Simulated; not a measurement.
AlInN$_{2}$ in space group P3m1 (No. 156; In on 1b, N on 1b, Al on 1c, N on 1c) at seven volumes, PBE (plane waves, PAW), shape and atoms relaxed at each. One row is withheld.

```tsv
V (Å³/atom)	P (GPa)	gap on the k-mesh (eV)
12.060	17.24	1.13
12.458	10.57	1.05
12.855	4.88	0.97
13.253	0.00	0.89
13.650	-4.17	0.80
14.048	-7.73	0.71
14.446	?	?
```

Q: Fit the shown pressures and predict the withheld one.

A: Third-order Birch–Murnaghan: P = (3/2)B₀(x^(7/2) − x^(5/2))[1 + (3/4)(B′ − 4)(x − 1)] with x = (V₀/V)^(2/3). Least squares on the six rows gives V₀ = 13.253 Å³/atom, B₀ = 150.0 GPa, B′ = 4.18. At V = 14.446, x = 0.9442 and P = -10.80 GPa. The run itself gave -10.76 GPa.

Q: Do the same for the gap.

A: A parabola in y = ln(V/V₀) gives E_g = 0.89 + (-2.9)y + (-3)y² eV; at y = 0.0862 that is 0.62 eV. The run gave 0.62 eV.

The start of the workflow was typed in or built on a structure type; neither database checked (COD, Materials Project) lists it. Its standing as an ambient phase is unchecked. The cell was relaxed with PBE under the symmetry of its start; its stability against distortions is not shown here. Spin–orbit coupling is left out wherever it is not named.

Potentials: the earlier of the program's two PAW sets.
